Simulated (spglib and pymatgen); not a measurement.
```cif
data_Ba2S6
_chemical_formula_sum 'Ba2 S6'
_space_group_name_H-M_alt 'P-421m'
_space_group_IT_number 113
_space_group_name_Hall 'P -4 2ab'
_cell_length_a 6.95196
_cell_length_b 6.95196
_cell_length_c 4.21601
_cell_angle_alpha 90.000
_cell_angle_beta 90.000
_cell_angle_gamma 90.000
loop_
_atom_site_label
_atom_site_type_symbol
_atom_site_symmetry_multiplicity
_atom_site_Wyckoff_symbol
_atom_site_fract_x
_atom_site_fract_y
_atom_site_fract_z
_atom_site_occupancy
Ba1 Ba 2 a 0.00000 0.00000 0.00000 1
S1 S 4 e 0.32212 0.17788 0.47519 1
S2 S 2 c 0.50000 0.00000 0.21151 1
```

Task: Which lines does a powder of this crystal give with Ag Kα radiation (λ = 0.560885 Å)?

Result: Simulated powder pattern, Ag Kα, λ = 0.560885 Å (kinematic, ideal powder, no thermal factors, no anomalous dispersion; the 30 strongest lines at most, above 1 %, up to 2θ = 30°):

| 2θ (°) | I/Imax (%) | hkl |
|---|---|---|
| 6.54 | 43 | (110) |
| 7.63 | 11 | (001) |
| 8.92 | 9.6 | (101) |
| 9.26 | 45 | (200) |
| 10.05 | 90 | (111) |
| 10.35 | 10 | (210) |
| 12.00 | 100 | (201) |
| 12.87 | 15 | (211) |
| 13.10 | 44 | (220) |
| 14.66 | 29 | (310) |
| 15.18 | 22 | (221) |
| 15.29 | 11 | (002) |
| 16.54 | 25 | (311) |
| 16.65 | 28 | (112) |
| 18.57 | 10 | (400) |
| 20.10 | 18 | (401) |
| 20.19 | 12 | (222) |
| 20.79 | 20 | (420) |
| 21.16 | 21 | (331) |
| 21.24 | 43 | (312) |
| 22.17 | 19 | (421) |
| 23.96 | 12 | (113) |
| 24.86 | 8.4 | (203) |
| 24.97 | 16 | (511) |
| 25.91 | 9.1 | (422) |
| 27.21 | 6.5 | (530) |
| 27.40 | 9.7 | (313) |
| 27.50 | 5.4 | (441) |
| 28.01 | 6.5 | (600) |
| 28.36 | 10 | (512) |

Coordinates from mp-239 of the Materials Project (computed, not measured). Worked out with spglib and pymatgen to 0.01 Å.
